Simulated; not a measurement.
Here is the system:

HfGeO3:
```cif
data_GeHfO3
_chemical_formula_sum 'Hf1 Ge1 O3'
_space_group_name_H-M_alt 'P 1'
_space_group_IT_number 1
_cell_length_a 3.99585
_cell_length_b 3.99585
_cell_length_c 4.24801
_cell_angle_alpha 90.000
_cell_angle_beta 90.000
_cell_angle_gamma 90.000
loop_
_space_group_symop_operation_xyz
  'x, y, z'
loop_
_atom_site_label
_atom_site_type_symbol
_atom_site_fract_x
_atom_site_fract_y
_atom_site_fract_z
_atom_site_occupancy
Hf1 Hf 0.50000 0.50000 0.56929 1
Ge1 Ge 0.00000 0.00000 0.19000 1
O1 O 0.00000 0.50000 0.45520 1
O2 O 0.50000 0.00000 0.45520 1
O3 O 0.50000 0.50000 0.02051 1
```

This is the PBEsol-relaxed structure.

**Question.** All from plane-wave PAW PBEsol, unless another level is named. Give the band gap.

**Answer.** 1.39 eV (indirect).

**Question.** Next, the smallest direct gap on the standard path?

**Answer.** 2.37 eV.

**Question.** Predict the valence-band maximum.

**Answer.** at X.

**Question.** Predict the conduction-band minimum.

**Answer.** at Z.

Space group P4mm. The start of the workflow was typed in or built on a structure type; neither database checked (COD, Materials Project) lists it. Its standing as an ambient phase is unchecked. The PBEsol relaxation kept the symmetry of its start; whether a distortion lowers the energy is not shown. The run is not spin-polarised. Scalar-relativistic: spin–orbit coupling is off unless named, which matters more the heavier the elements.

Potentials: the earlier of the program's two PAW sets. The files were generated under PBE; for other functionals the program regenerates the frozen cores, and for LDA and PBEsol the local potential too.
